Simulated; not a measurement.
The relaxed structure here is a generated cell of As: the first start was made by placing the elements on the sites of a structure type, and the end was not matched to a known phase here, so it may be hypothetical. Known forms of As include space group No. 166.

A relaxed structure of As. Space group Pm-3n (No. 223). These are PBE (plane waves to 420 eV, PAW, scalar-relativistic) values and carry that method's errors.

```xyz
8
Lattice="5.3955 0.0000 0.0000 0.0000 5.3955 0.0000 0.0000 0.0000 5.3955" Properties=species:S:1:pos:R:3 pbc="T T T"
As     1.3489     0.0000     2.6978
As     4.0467     0.0000     2.6978
As     0.0000     2.6978     1.3489
As     0.0000     2.6978     4.0467
As     2.6978     1.3489     0.0000
As     2.6978     4.0467     0.0000
As     0.0000     0.0000     0.0000
As     2.6978     2.6978     2.6978
```

* **Volume per atom**: 19.63 Å³
* **Density**: 6.34 g/cm³
* **Band gap**: zero (metallic)
* **Density of states at the Fermi level**: about 0.99 states/eV/atom (0.05 eV Fermi–Dirac broadening, 9×9×9 k-mesh)
* **Shortest distances**: As–As 2.70 Å
* **k-mesh**: 9×9×9

No spin polarisation in the result.

The run could not lose the symmetry of its start, so the end can be a saddle point.

All atoms sit on sites fixed by symmetry, so only the cell could relax.
